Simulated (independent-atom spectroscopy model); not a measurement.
X-ray reflectivity of GaAs / MgO / Si

Calculated: specular X-ray reflectivity by Parratt recursion with Névot-Croce roughness and Henke factors; no beam divergence or background; θ is the grazing angle of incidence, not 2θ. Photon energy 8047.8 eV; layers from the top.

```
layer  density (g/cm³)  thickness (nm)  roughness of its top (nm)
 GaAs             5.06            5.65                       0.26
  MgO             3.43            7.24                       0.11
   Si             2.33       substrate                       0.21
```

(θ (°), log₁₀ R): (0.100, -0.01), (0.150, -0.01), (0.200, -0.02), (0.250, -0.16), (0.300, -0.44), (0.350, -0.87), (0.400, -1.38), (0.450, -1.69), (0.500, -1.75), (0.550, -1.82), (0.600, -2.00), (0.650, -2.31), (0.700, -2.75), (0.750, -3.17), (0.800, -3.15), (0.850, -3.03), (0.900, -3.05), (0.950, -3.20), (1.000, -3.44), (1.050, -3.59), (1.100, -3.50), (1.150, -3.37), (1.200, -3.33), (1.250, -3.41), (1.300, -3.59), (1.350, -3.87), (1.400, -4.17), (1.450, -4.25), (1.500, -4.16), (1.550, -4.14), (1.600, -4.25), (1.650, -4.50), (1.700, -4.78), (1.750, -4.70), (1.800, -4.44), (1.850, -4.29), (1.900, -4.27), (1.950, -4.35), (2.000, -4.54), (2.050, -4.77), (2.100, -4.90), (2.150, -4.86), (2.200, -4.81), (2.250, -4.86), (2.300, -5.05), (2.350, -5.42), (2.400, -5.84), (2.450, -5.56), (2.500, -5.22), (2.550, -5.07)

The reflectivity stays below one half from 0.3° on. Away from its ends the grid shows 6 minima deeper than 0.02 in log₁₀ R, and log₁₀ R is -5.1 at 2.55°.
